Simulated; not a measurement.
## Property card for SiMo₂N

SiMo2N:
```
SiMo2N
1.0
    2.98931     0.00000     0.00000
   -1.49465     2.58881     0.00000
    0.00000     0.00000    12.94101
Si Mo N
2 4 2
Cartesian
  0.00000   1.72588   9.70576
  1.49465   0.86294   3.23525
  0.00000   1.72588   1.28688
  1.49465   0.86294   7.75739
  1.49465   0.86294  11.65413
  0.00000   1.72588   5.18362
  0.00000   0.00000   0.00000
  0.00000   0.00000   6.47050
```

Space group P6_3/mmc (No. 194); conventional cell a = 2.9893 Å, b = 2.9893 Å, c = 12.9410 Å, α = 90.00°, β = 90.00°, γ = 120.00°.

Method: PBE (plane waves, PAW). The cell and atoms are relaxed at this level. Other levels are named where they apply.

**Cell and energy**

```yaml
volume_per_atom: 12.52 Å³
density: 7.76 g/cm³
Formation energy from the elements (no fitted shifts): -0.13 eV/atom
```

**Electronic structure**

```yaml
electronic_character: metallic (no gap)
Density of states at the Fermi level: 1.1 states/eV per atom (mean over ±0.08 eV)
```

**Magnetism**

```yaml
magnetic_order: non-magnetic (starting moments vanished)
```

The start of the workflow was typed in or built on a structure type; neither database checked (COD, Materials Project) lists it. Its standing as an ambient phase is unchecked. Symmetry was held in the PBE relaxation; whether a distortion lowers the energy is not shown. The workflow began spin-polarised and lost its moments. The references are the lowest solids computed at this level, not always the standard phases (solids in place of the gases). Spin–orbit coupling is left out wherever it is not named.

Potentials: the earlier of the program's two PAW sets.
